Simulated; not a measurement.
The relaxed structure here is a generated cell of Be: the first start was made by placing the elements on the sites of a structure type, and the end was not matched to a known phase here, so it may be hypothetical. Known forms of Be include space group No. 194.

The end point of a relaxation of Be. Space group P6/mmm (No. 191), AFLOW prototype A_hP1_191_a (A_f, as in Sn). Computed with PBE (plane waves to 420 eV, PAW, scalar-relativistic).

Space group P6/mmm (No. 191); a = b = 2.1437 Å, c = 2.4540 Å, α = β = 90.00°, γ = 120.00°

```tsv
atom	site	symmetry	x	y	z
Be	1a	6/mmm	0.0000	0.0000	0.0000
```

```json
{
 "volume_per_atom": "9.77 Å³",
 "band_gap": "zero (metallic)",
 "Density of states at the Fermi level": "about 0.28 states/eV/atom (0.05 eV Fermi–Dirac broadening, 25×25×19 k-mesh)",
 "shortest_distances": "Be–Be 2.14 Å",
 "k-mesh": "25×25×19"
}
```

No spin polarisation in the result.

The run could not lose the symmetry of its start: the end is stationary, and may be a saddle point rather than a minimum.

It was reached from a disturbed copy of a Pm-3m (No. 221) cell (simple cubic type), against which it lies -0.50 eV/atom.
